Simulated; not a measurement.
## WC-type AcP, explained

The computed numbers are results of PBE, scalar-relativistic (no spin polarisation) in a plane-wave PAW code at 600 eV, Γ-centred 10×10×10 mesh, 0.05 eV Gaussian smearing. The datasets are the program's generated set soft_2.

The structure was built from a prototype; whether the compound forms in it isn't claimed.

The relaxed structure (symmetry read at 0.01 Å). The structure is hexagonal, space group P-6m2 (No. 187). Conventional cell: a = 4.280 Å, b = 4.280 Å, c = 3.912 Å, α = 90.00°, β = 90.00°, γ = 120.00°. Around Ac (site symmetry -6m2) lie 6 P at 3.15 Å. Around P (site symmetry -6m2) lie 6 Ac at 3.15 Å. (Shells end 15 % past the nearest neighbour.)

Should it be a metal or an insulator?

Formal charges Ac³⁺, P³⁻ balance and leave closed shells on every ion, yet the run finds no gap: the anions' valence bands overlap the cations' empty bands. Semilocal functionals make gaps too small, by up to about 1 eV in such compounds, so the real crystal may have a narrow gap or be a semimetal.

How ionic is it?

Bader charges against formal ones: Ac +1.71 (+3), P −1.71 (−3). The cations give up 57 % of the formal charge; Bader charges stay under formal ones because the anions' density reaches into the cations' basins, the more so the higher the formal charge and the softer the anion.

How stiff is it, in energy terms?

B0·V0 = 59.1 GPa × 31.02 Å³ = 11.44 eV/atom sets the scale: near the minimum ΔE ≈ ½ B0 V0 x², with x = V/V0 − 1, and a pressure of 0.6 GPa squeezes the volume by about 1 %. At the ends of the curve: x = −5.5 % predicts 17.2 meV/atom and the run gives 18.9; x = +10.0 % predicts 57.3 meV/atom and the run gives 48.9. The lopsidedness is anharmonic: atoms resist being pushed together more than being pulled apart.

All results together:

* Volume: 31.02 Å³/atom
* Band gap: zero (semimetal)
* Density of states at the Fermi level: about 0 states/(eV·atom) (so small a value isn't resolved on this mesh)
* Bader charges: Ac 1.71; P -1.71 e
* f electrons (orthogonalised atomic orbitals): Ac 0.47
* Formation energy from the elements (0 K, uncorrected): -1.24 eV/atom
* Bulk modulus (Birch–Murnaghan): 59 GPa
* Pressure derivative B0′: 4.0

No spin–orbit coupling, a notable omission for heavy elements.

Wall time of the runs with 2 atoms in the input, where recorded: PBE fixed-volume relaxation (7 runs), 94 s to 1.7 min each; PBE single point, 1.7 min. They ran on 2 threads (processor not recorded). Each time covers all that its run computed. The program was a development build.
